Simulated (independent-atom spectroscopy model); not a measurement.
Ion backscattering of Sr₃Li₄Sb₄

Material: Sr₃Li₄Sb₄, density 4.455 g/cm³ (from a cell in the Crystallography Open Database). Simulated ion backscattering from a thin film (Rutherford cross sections with L'Ecuyer screening, mean atomic weights, no energy loss or resonances); ideal resolution, and atoms about as light as the ion give no peak.

Input settings:

```yaml
task: "rbs"
elements: ["Sr", "Li", "Sb"]
counts: [3, 4, 4]
density: 4.455   # g/cm^3
ion: "H"
ion_energy: 0.2   # MeV
scattering_angle: 165   # deg
```

Conditions: 0.2 MeV ¹H ions, scattering angle 165°.

| energy (keV) | assignment | relative intensity | kinematic factor | cross section (b/sr) |
| --- | --- | --- | --- | --- |
| 112.6 | Li | 0.35 | 0.5628 | 0.289 |
| 191.2 | Sr | 42.3 | 0.9558 | 46.9 |
| 193.6 | Sb | 100.0 | 0.9680 | 83.1 |

**Question.** How do the shares of the listed intensity compare with the atomic fractions?

**Answer.** Sb: 70.1 % of the intensity, 36.4 % of the atoms; Sr: 29.6 % of the intensity, 27.3 % of the atoms; Li: 0.2 % of the intensity, 36.4 % of the atoms. The Rutherford cross section grows roughly as Z².
